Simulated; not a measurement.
A starting guess for AlIr:

```xyz
4
Lattice="1.5364 -4.6716 0.0000 1.5364 4.6716 0.0000 0.0000 0.0000 3.8559" Properties=species:S:1:pos:R:3 pbc="T T T"
Al     1.5364    -1.2987     0.9640
Ir     1.5364    -3.9055     0.9640
Al     1.5364     1.2987     2.8920
Ir     1.5364     3.9055     2.8920
```

### Question
What pressure and largest force component does DFT-PBE with PAW potentials find here?

### Answer
29.5 GPa and 3.67 eV/Å.

### Question
Cell and atoms are relaxed under the start's symmetry. What changes?

### Answer
The volume grows by 3.3 % and the energy changes by -390 meV/atom; space group Cmcm. Structure at the end of this first relaxation, on an 11×11×9 k-mesh:
```xyz
4
Lattice="1.4224 -4.8166 0.0000 1.4224 4.8166 0.0000 0.0000 0.0000 4.1721" Properties=species:S:1:pos:R:3 pbc="T T T"
Al     1.4224    -0.8279     1.0430
Ir     1.4224    -3.3603     1.0430
Al     1.4224     0.8279     3.1291
Ir     1.4224     3.3603     3.1291
```

The start of the workflow was typed in or built on a structure type; neither database checked (COD, Materials Project) lists it. Its standing as an ambient phase is unchecked. The PBE relaxation kept the symmetry of its start; whether a distortion lowers the energy is not shown. The run is not spin-polarised. Scalar-relativistic: spin–orbit coupling is off unless named, which matters more the heavier the elements.

Potentials: the later of the program's two PAW sets.
